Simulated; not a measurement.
One stationary structure of Ti. Computed with PBEsol (plane waves to 420 eV, PAW, scalar-relativistic).

```xyz
2
Lattice="2.9007 0.0000 0.0000 -1.4503 2.5120 0.0000 0.0000 0.0000 4.5903" Properties=species:S:1:pos:R:3 pbc="T T T"
Ti     0.0000     1.6747     3.4427
Ti     1.4503     0.8373     1.1476
```

Task: Determine the symmetry and give the standard cell with its independent sites.

Result: Space group P6₃/mmc (No. 194); a = b = 2.901 Å, c = 4.590 Å, α = β = 90.00°, γ = 120.00°

```
atom  site  symmetry       x       y       z
----  ----  --------  ------  ------  ------
Ti      2d      -6m2  0.6667  0.3333  0.2500
```

This is the hcp (Mg type).

Task: Give the shortest distances between elements (the closest pairs, up to four, under 3.6 Å).

Result: Ti–Ti 2.84 Å.

The volume per atom is 16.72 Å³. The band gap is no gap (metallic) and the density of states at the Fermi level is about 0.94 states/eV/atom (0.05 eV Fermi–Dirac broadening, 18×18×10 k-mesh).

No spin polarisation in the result.

The run could not lose the symmetry of its start.

It was reached from a disturbed copy of a I4/mmm (No. 139) cell (AFLOW prototype A_tI2_139_a (A_a)), against which it lies -0.09 eV/atom.
